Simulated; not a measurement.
Relaxed MoP (WC type, space group P-6m2):

```yaml
crystal:
  lattice:
    - [6.41255, 0.00000, 0.00000]
    - [-1.60314, 2.77671, 0.00000]
    - [0.00000, 0.00000, 3.17380]
  atoms:
    - { symbol: Mo, position: [0.00000, 0.00000, 0.00000] }
    - { symbol: Mo, position: [0.50000, 0.00000, 0.00000] }
    - { symbol: P, position: [0.33333, 0.33333, 0.50000] }
    - { symbol: P, position: [0.83333, 0.33333, 0.50000] }
```

Method: PBEsol (plane waves to 420 eV, PAW, scalar-relativistic). k mesh 13×13×12 (Γ-centred), Fermi-Dirac smearing 0.05 eV. With partly filled bands, energies and forces of such displacements shift with the k mesh and the smearing. MoP is run without spin polarisation. MoP was relaxed with its symmetry unable to fall.

One atom of the cell was then moved (with its periodic images), all else fixed, and the forces (eV/Å) came out as:

| atom | Fx | Fy | Fz |
|---|---|---|---|
| Mo1 | -0.437 | -0.421 | 0.000 |
| Mo2 | 2.317 | 2.886 | 0.000 |
| P3 | -0.806 | -1.716 | 0.000 |
| P4 | -1.074 | -0.748 | 0.000 |

Q: Which atom was moved, and by which vector (Å)?

A: Mo2, by (-0.17, -0.17, 0.00), 0.24 Å in all.

(For displaced atoms, the force is minus the slope of the energy, and its curvature is a force constant, which sets phonon frequencies.)
